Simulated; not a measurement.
Cm2Se in the antiCdI2 structure

Level of theory: DFT, PBEsol, scalar-relativistic, collinear spin; plane waves to 420 eV with PAW datasets, 10×10×6 k-mesh, Gaussian smearing of 0.05 eV. The datasets are the program's generated set soft_2.

```
Cm Se
1.0
     3.82075    0.00000    0.00000
    -1.91038    3.30887    0.00000
     0.00000    0.00000    6.56155
Cm Se
2 1
Direct
  0.33333 0.66667 0.28638
  0.66667 0.33333 0.71362
  0.00000 0.00000 0.00000
```

This is a trial structure made by placing the elements on a prototype's sites, so it needn't be the stable form.

Magnetic state: ferromagnetic, site spin moments Cm 6.78 μB.

Problem. Which orbitals carry the states at the Fermi level, and how many states are there?

Solution. Within 0.1 eV of it: Cm 6d 55 %, Cm 5f 32 % (shares among the projected shells). The density of states at the Fermi level is about 3.6 states/eV per cell, averaged over 0.3 eV.

Density of states (tetrahedra, averaged over 0.5 eV; states/eV per cell of 3 atoms; energy in eV from the Fermi level; projections on Löwdin-orthogonalised atomic orbitals, summed over sites):

```
    E  total  Cm 5f up  Cm 5f down  Cm 6d up  Cm 6d down  Se 4p
-6.10    0.1       0.0         0.0       0.0         0.0    0.0
-5.60    1.2       0.1         0.0       0.2         0.0    0.7
-5.10    2.2       0.1         0.0       0.2         0.3    1.3
-4.60    2.8       0.3         0.0       0.4         0.1    1.6
-4.10    3.6       0.6         0.1       0.2         0.4    2.1
-3.60    1.1       0.1         0.0       0.0         0.2    0.7
-3.10   25.6      23.9         0.1       0.4         0.2    0.9
-2.60    2.7       2.1         0.0       0.2         0.0    0.3
-2.10    1.3       0.4         0.0       0.4         0.0    0.3
-1.60    1.1       0.1         0.0       0.6         0.0    0.1
-1.10    1.3       0.0         0.0       0.4         0.4    0.1
-0.60    2.8       0.1         0.1       1.5         0.6    0.2
-0.10    3.3       0.0         0.9       1.0         0.9    0.2
 0.40   11.0       0.0         9.0       0.5         1.0    0.1
 0.90   15.6       0.0        14.5       0.5         0.5    0.1
 1.40    4.4       0.0         2.0       0.9         1.0    0.2
 1.90    3.1       0.0         0.4       1.5         0.7    0.2
 2.40    2.5       0.0         0.1       1.5         0.5    0.2
 2.90    2.7       0.0         0.2       1.1         1.0    0.1
 3.40    3.3       0.0         0.2       1.0         1.5    0.2
 3.90    3.6       0.0         0.1       1.2         1.4    0.2
 4.40    3.0       0.0         0.1       1.1         1.0    0.1
 4.90    3.0       0.0         0.0       1.1         1.0    0.2
 5.40    3.3       0.0         0.0       1.2         1.0    0.2
 5.90    2.7       0.0         0.0       0.6         1.0    0.2
```

Without a U the 5f levels of Cm lie too near the Fermi level, so their share of the states there, and what hangs on it, is overstated. These numbers lack spin–orbit coupling. The run wasn't fully tested for a lower electronic state. The program found that the saved state from which it went on wasn't the lowest. Site moments are of spin, integrated over atomic spheres. Only parallel moments were tried, so the real magnetic order may be another.

Cost: a run of the calculation behind this (3 atoms in its input, 2 SCF iterations) took 38 s of wall time on 4 threads (processor not recorded). Launch command: `dft run input.yaml --threads 4 --pin off --max-ram 4096MiB --backend cpu --events-out ev --progress --plain --runs-dir out`. The program was a development build.
